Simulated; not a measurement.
TiO₂:
```cif
data_O4Ti2
_chemical_formula_sum 'Ti2 O4'
_space_group_name_H-M_alt 'P42/mnm'
_space_group_IT_number 136
_space_group_name_Hall '-P 4n 2n'
_cell_length_a 4.59693
_cell_length_b 4.59693
_cell_length_c 2.95356
_cell_angle_alpha 90.000
_cell_angle_beta 90.000
_cell_angle_gamma 90.000
loop_
_atom_site_label
_atom_site_type_symbol
_atom_site_symmetry_multiplicity
_atom_site_Wyckoff_symbol
_atom_site_fract_x
_atom_site_fract_y
_atom_site_fract_z
_atom_site_occupancy
Ti1 Ti 2 a 0.00000 0.00000 0.00000 1
O1 O 4 f 0.30463 0.30463 0.00000 1
```

Relaxed at zero pressure with plane-wave PAW r²SCAN.

Problem. The volume is lowered by 3 % and shape and atoms relax at that volume. What pressure results, and how do the axes share the change?

Solution. 7.6 GPa; a -1.2 %, b -1.2 %, c -0.6 %; the energy rises by 7 meV/atom.

Problem. The gap sampled on the k-mesh is 2.22 eV before. And after?

Solution. 2.26 eV.

Problem. Give the new structure.

Solution. 
Space group P4₂/mnm (No. 136); a = 4.5406 Å, b = 4.5406 Å, c = 2.9364 Å, α = 90.00°, β = 90.00°, γ = 90.00°

```tsv
atom	site	symmetry	x	y	z
Ti	2a	m.mm	0.0000	0.0000	0.0000
O	4f	m.2m	0.3036	0.3036	0.0000
```

The phase is kept; no other phase was compared at this pressure.

Space group P4_2/mnm (rutile). The r²SCAN relaxation kept the symmetry of its start. The run is not spin-polarised.

Potentials: the later of the program's two PAW sets.
